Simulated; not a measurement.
Mo2CH2O2:
```
CELL_PARAMETERS angstrom
      2.95545     0.00000     0.00000
     -1.47772     2.55949     0.00000
      0.00000     0.00000    41.00000
ATOMIC_POSITIONS crystal
  H  0.00000 0.00000 0.41117
  O  0.00000 0.00000 0.43483
  Mo 0.66667 0.33333 0.46951
  C  0.00000 0.00000 0.50000
  Mo 0.33333 0.66667 0.53049
  O  0.00000 0.00000 0.56517
  H  0.00000 0.00000 0.58883
```
Free-standing layer in the xy plane with vacuum along z and no interaction between images.

Relaxed with r²SCAN+D4. Special points in fractions of this cell's reciprocal vectors: Γ (0.000, 0.000, 0.000); M (0.500, 0.000, 0.000); K (0.333, 0.333, 0.000).

Problem. List the band energies nearest the Fermi level at these points for r²SCAN+D4 with spin–orbit coupling (plane waves, PAW).

Solution. In eV from the Fermi level; about four levels below and three above (degenerate sets whole), none deeper than 8.9 eV; points with the same levels are listed once.

| k | below | above |
|---|---|---|
| Γ | -0.01 -0.01 0.00 0.00 | 1.17 1.17 1.20 1.20 |
| M | -4.37 -4.37 -0.06 -0.06 | 1.10 1.10 1.55 1.55 |
| K | -1.87 -1.87 -1.76 -1.76 | 0.44 0.44 0.61 0.61 |

Space group P-3m1 (M2XT2 MXene (hcp sites)-type). The layer was typed in or built on a layer type; whether it exists free-standing was not checked. The cell was relaxed with r²SCAN+D4 under the symmetry of its start; whether a distortion lowers the energy is not shown. No spin polarisation was allowed. No Hubbard U is applied.

Potentials: the later of the program's two PAW sets.
